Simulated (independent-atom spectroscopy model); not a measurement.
Simulated: specular X-ray reflectivity by Parratt recursion with Névot-Croce roughness and Henke factors; no beam divergence or background; θ is the grazing angle of incidence, not 2θ. Photon energy 17479.3 eV (λ = 0.7093 Å).

Q: A film of Sc lies on SiC (density 3.21 g/cm³, roughness 0.71 nm). What thickness, density and surface roughness give this curve?

(θ (°), log₁₀ R): (0.060, -0.01), (0.070, -0.01), (0.080, -0.02), (0.090, -0.02), (0.100, -0.04), (0.110, -0.15), (0.120, -0.20), (0.130, -1.14), (0.140, -1.67), (0.150, -1.32), (0.160, -1.46), (0.170, -1.92), (0.180, -2.25), (0.190, -2.02), (0.200, -1.96), (0.210, -2.16), (0.220, -2.55), (0.230, -2.70), (0.240, -2.50), (0.250, -2.45), (0.260, -2.60), (0.270, -2.92), (0.280, -3.11), (0.290, -2.94), (0.300, -2.84), (0.310, -2.93), (0.320, -3.18), (0.330, -3.44), (0.340, -3.36), (0.350, -3.21), (0.360, -3.21), (0.370, -3.39), (0.380, -3.66), (0.390, -3.73), (0.400, -3.57), (0.410, -3.50), (0.420, -3.58), (0.430, -3.81), (0.440, -4.00), (0.450, -3.93)

A: The curve was made with thickness 35.6 nm, density 2.71 g/cm³ and roughness 0.47 nm. In a fit the fringe spacing fixes the thickness, the fringe contrast the density (the film is lighter than the substrate, whose critical angle can dominate), and the decay at high angle the roughness. Three successive clear minima on this grid, from 0.33° to 0.44°, give λ/(2Δsin θ) ≈ 37 nm without a refraction correction.
